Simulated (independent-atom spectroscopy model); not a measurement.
## X-ray reflectivity of CuO / NiO / Ga₂O₃ / Si

Simulated: specular X-ray reflectivity by Parratt recursion with Névot-Croce roughness and Henke factors; no beam divergence or background; θ is the grazing angle of incidence, not 2θ. Photon energy 6930.3 eV; layers from the top.

| layer | density (g/cm³) | thickness (nm) | roughness of its top (nm) |
| --- | --- | --- | --- |
| CuO | 6.01 | 15 | 0.72 |
| NiO | 6.65 | 17.3 | 0.14 |
| Ga₂O₃ | 5.2 | 55.2 | 0.26 |
| Si | 2.33 | substrate | 0.72 |

```
θ (°)  log₁₀ R
 0.06     0.00
 0.07     0.00
 0.08     0.00
 0.09     0.00
  0.1    -0.01
 0.11    -0.01
 0.12    -0.01
 0.13    -0.01
 0.14    -0.01
 0.15    -0.01
 0.16    -0.01
 0.17    -0.01
 0.18    -0.01
 0.19    -0.01
  0.2    -0.01
 0.21    -0.01
 0.22    -0.01
 0.23    -0.02
 0.24    -0.02
 0.25    -0.02
 0.26    -0.02
 0.27    -0.02
 0.28    -0.02
 0.29    -0.02
  0.3    -0.02
 0.31    -0.03
 0.32    -0.03
 0.33    -0.03
 0.34    -0.04
 0.35    -0.04
 0.36    -0.05
 0.37    -0.05
 0.38    -0.07
 0.39    -0.09
  0.4    -0.14
 0.41    -0.23
 0.42    -0.56
 0.43    -1.62
 0.44    -1.92
 0.45    -0.99
 0.46    -0.70
 0.47    -0.79
 0.48    -1.06
 0.49    -1.08
  0.5    -1.11
 0.51    -1.48
 0.52    -1.80
 0.53    -1.34
 0.54    -1.22
 0.55    -1.36
 0.56    -1.53
 0.57    -1.41
 0.58    -1.33
 0.59    -1.48
  0.6    -1.93
 0.61    -2.52
 0.62    -2.20
 0.63    -2.15
 0.64    -2.56
 0.65    -2.58
```

The reflectivity stays below one half from 0.42° on. Away from its ends the grid shows 4 minima deeper than 0.02 in log₁₀ R, and log₁₀ R is -2.6 at 0.65°.
